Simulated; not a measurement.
A starting guess for GaN:

```xyz
2
Lattice="2.7942 0.0000 0.0000 -1.3971 2.4199 0.0000 0.0000 0.0000 2.7270" Properties=species:S:1:pos:R:3 pbc="T T T"
Ga     0.0000     0.0000     0.0000
N      1.3971     0.8066     1.3635
```

**Question.** What pressure does the unnamed program at the PBE level (PAW) find here?

**Answer.** 23.3 GPa.

**Question.** Cell and atoms are relaxed under the start's symmetry. What changes?

**Answer.** The volume grows by 12.1 % and the energy changes by -130 meV/atom; space group P-6m2. Structure at the end of this first relaxation, on a coarse k-mesh:
```xyz
2
Lattice="2.9828 0.0000 0.0000 -1.4914 2.5831 0.0000 0.0000 0.0000 2.6817" Properties=species:S:1:pos:R:3 pbc="T T T"
Ga     0.0000     0.0000     0.0000
N      1.4914     0.8610     1.3409
```

The cell is a constructed one: a structure type filled with these elements; neither database checked (COD, Materials Project) lists it. It is not the phase usual at ambient conditions (wurtzite, space group No. 186). The cell was relaxed with PBE under the symmetry of its start; its stability against distortions is not shown here.

Potentials: the later of the program's two PAW sets.
